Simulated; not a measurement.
**Fast substrates for surface-wave filters**

A short materials screen. A thin piezoelectric film on a fast substrate raises the frequency that a given finger pitch reaches and keeps the wave at the surface.

The yardstick is diamond. Isotropic (polycrystal) averages. Wavelength 1.2 μm (twice a pitch of 0.6 μm); target 3.5 GHz. All rows have a gap at this level.

Levels of theory: v_l, v_t: LDA, elastic tensor, Hill average; density: LDA, relaxed cell.

Definitions used: ν = (v_l² − 2v_t²)/(2(v_l² − v_t²)); v_R ≈ v_t (0.87 + 1.12ν)/(1 + ν); f = v_R/wavelength; pitch = v_R/2f.

| crystal | v_l (km/s) | v_t (km/s) | density (g/cm³) | Poisson ratio | Rayleigh speed (km/s) | frequency (GHz) | pitch for the target (nm) |
|---|---|---|---|---|---|---|---|
| ZnGeP2 (chalcopyrite) | 6.11 | 3.55 | 4.33 | 0.245 | 3.263 | 2.72 | 466 |
| MgF2 (rutile) | 7.45 | 4.03 | 3.31 | 0.293 | 3.734 | 3.11 | 533 |
| Si3N4 (I-43d, cI28) | 11.57 | 6.53 | 3.53 | 0.266 | 6.024 | 5.02 | 861 |
| diamond, reference | 18.15 | 12.26 | 3.62 | 0.080 | 10.893 | 9.08 | 1560 |
| Ga3AlN4 (Pm, mP8) | 8.01 | 4.54 | 5.59 | 0.263 | 4.186 | 3.49 | 598 |
| Zr3N4 (I-43d) | 7.97 | 4.55 | 7.42 | 0.258 | 4.192 | 3.49 | 599 |
| LiNbO3 (R-3, hR10) | 5.78 | 3.05 | 4.64 | 0.307 | 2.833 | 2.36 | 405 |
| MgH2 (rutile) | 8.14 | 4.75 | 1.50 | 0.242 | 4.364 | 3.64 | 623 |

Runs started from generated or typed cells of the structure named: diamond. No claim is made that these are known or stable phases: Si3N4 (I-43d, cI28); Ga3AlN4 (Pm, mP8); LiNbO3 (R-3, hR10). Of the phases: diamond is metastable against graphite at zero pressure. Over 15 meV/atom above the lowest phase of their formula at hand: Si3N4 (I-43d, cI28) (100 meV/atom, r²SCAN), LiNbO3 (R-3, hR10) (31 meV/atom, r²SCAN). Spin–orbit coupling is left out unless named.

For MgF2, step by step:

ν = (7.45² − 2 × 4.03²)/(2 × (7.45² − 4.03²)) = 0.293; v_R = 4.03 × (0.87 + 1.12 × 0.293)/(1 + 0.293) = 3.734 km/s; f = 3.734/1.2 = 3.11 GHz; pitch for the target: 500 × 3.734/3.5 = 533 nm.

By Rayleigh speed (highest first): diamond (10.893 ± 0.51), Si3N4 (I-43d, cI28) (6.024 ± 0.32), MgH2 (4.364 ± 0.23) ≈ Zr3N4 (4.192 ± 0.22) ≈ Ga3AlN4 (Pm, mP8) (4.186 ± 0.22), MgF2 (3.734 ± 0.20), ZnGeP2 (3.263 ± 0.17), LiNbO3 (R-3, hR10) (2.833 ± 0.16). The ± follows from allowances picked for this note (v_l 5 %, v_t 5 %, 3 % for the model), carried to first order and added in quadrature; ≈ joins neighbours closer than their two ± added in quadrature. On this figure 0 of 7 candidates do clearly better than the reference.

The usual expectation is that Rayleigh speed falls with density (speed goes as √(modulus/density), and light-element solids have the best ratio). These rows show that weakly (rank correlation −0.31 over 8 rows); without MgF2 it is −0.54.

Single-crystal speeds depend on cut and direction, and the film changes the speed. Where several phases of a formula are at hand, those over 0.1 eV/atom above the lowest were not drawn (by r²SCAN where it compared them, else by the largest value; a layered or molecular lowest phase counts only with a dispersion term); other phases could lie lower still. The rows are a sample of crystals with v_t over 3 km/s, picked without regard to agreement with measurement. Limits of the draw: gap over 0.3 eV, v_l over 1.45 v_t, v_t over 3 km/s; for moduli and speeds, an anisotropy index under 2.5, no layered crystals; no unfamiliar magnets, and cubic perovskites only if shown or known to be stable. As a rule kept out of such tables: 4f compounds, open-shell compounds run without a Hubbard term, cells found unstable in the tests at hand, cells close to a higher symmetry, and runs set to a pressure or over 12 % in volume from the crystal's fullest run.
